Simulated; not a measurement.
InAgO$_{2}$ in space group R-3m (No. 166; In on 3b, Ag on 3a, O on 6c) under volume change, PBE in a plane-wave PAW code, shape and atoms relaxed at each volume.

| V (Å³/atom) | E − E(relaxed) (meV/atom) | P (GPa) | gap on the k-mesh (eV) |
|---|---|---|---|
| 13.960 | 47.9 | 12.07 | 0.39 |
| 14.420 | 20.1 | 7.39 | 0.34 |
| 14.880 | 4.7 | 3.41 | 0.28 |
| 15.340 | 0.0 | 0.00 | 0.22 |
| 15.800 | 4.3 | -2.89 | 0.15 |
| 16.261 | 16.2 | -5.35 | 0.08 |
| 16.721 | 34.6 | -7.43 | 0.02 |

What does a third-order Birch–Murnaghan fit give for V₀, B₀ and B′?

V₀ = 15.34 Å³/atom, B₀ = 104 GPa, B′ = 4.4.

The workflow started from a Materials Project entry (that database holds measured and hypothetical structures alike); the Crystallography Open Database files this formula in space group No. 166, but the cells were not matched. Its standing as an ambient phase is unchecked. The PBE relaxation kept the symmetry of its start; whether a distortion lowers the energy is not shown. No spin polarisation was allowed. Scalar-relativistic: spin–orbit coupling is off unless named, which matters more the heavier the elements.

Potentials: the later of the program's two PAW sets.
